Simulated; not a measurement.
This run works on a generated trial structure, not on a known crystal.

Input and command of a plane-wave DFT calculation:

```yaml
crystal:
  lattice:
    - [2.26062341, 1.30517153, 3.89817888]
    - [-2.26062341, 1.30517153, 3.89817888]
    - [0.0, -2.61034307, 3.89817888]
  atoms:
    - { symbol: Li, position: [0.86522919, 0.86522919, 0.86522919] }
    - { symbol: Li, position: [0.13477081, 0.13477081, 0.13477081] }
    - { symbol: Nb, position: [0.5, 0.5, 0.5] }
    - { symbol: O, position: [0.31058307, 0.31058307, 0.31058307] }
    - { symbol: O, position: [0.68941693, 0.68941693, 0.68941693] }
    - { symbol: O, position: [0.0, 0.0, 0.0] }
basis:
  ecutwfc: 420
kpoints:
  mp_grid: { grid: [6, 6, 6] }
hamiltonian:
  xc: pbe
scf:
  occupations: { method: gaussian, width: 0.1 }
  lower_state_search: "off"
output:
  forces: true
  stress: true
  eigenvalues: true
  populations: true
magnetization:
  spin_polarized: true
relax:
  adjacent_minimum: "off"
  f_tol: 0.04
  max_steps: 70
  cell: { stress_tol: 0.4 }
```

```bash
dft run input.yaml --threads 1 --pin off --max-ram 2560MiB --backend cpu --events-out ev --progress --plain --runs-dir out
```

Processor: Intel(R) Xeon(R) 6975P-C (Granite Rapids), 1 thread, on a host shared with other jobs.

Estimate time, memory and problem size.

About 110 s, peak memory 0.58 GiB. It solves 26 bands at 32 k points (after reduction by symmetry) with about 2177 plane waves (on the last cell), in 196 SCF iterations over 17 ionic steps.
